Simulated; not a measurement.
Ca₄Sb₂O in space group I4/mmm (No. 139; Ca on 4e, Ca on 4c, Sb on 4e, O on 2b), DFT-PBEsol with PAW potentials, all energies at zero smearing, with the estimated change up to a 700 eV cutoff added, with one set of potentials and settings (totals compare only within such a set). Cell of 7 atoms (4 Ca, 2 Sb, 1 O): -20561.176 eV.

| element | reference phase | E (eV/atom) |
|---|---|---|
| Ca | Fm-3m, 1 atoms in the cell | -1793.7315 |
| Sb | R-3m, 2 atoms in the cell | -6408.0873 |
| O | C2/m, 4 atoms in the cell, spin-polarised | -558.3554 |

Formation energy per atom, worked out: (-20561.176 − 4×(-1793.7315) − 2×(-6408.0873) − 1×(-558.3554))/7 = -1.674 eV/atom (-162 kJ per mol of atoms), at 0 K, without zero-point energy or fitted corrections.

The first step of the workflow began from a Materials Project structure, measured or hypothetical; the Crystallography Open Database files this formula in space group No. 139, but the cells were not matched. Whether it is the stable phase at ambient conditions was not checked. The cell was relaxed with PBEsol under the symmetry of its start; its stability against distortions is not shown here. The references are the lowest solids computed at this level, not always the standard phases (solids in place of the gases). Scalar-relativistic: spin–orbit coupling is off unless named, which matters more the heavier the elements.

Potentials: the later of the program's two PAW sets.
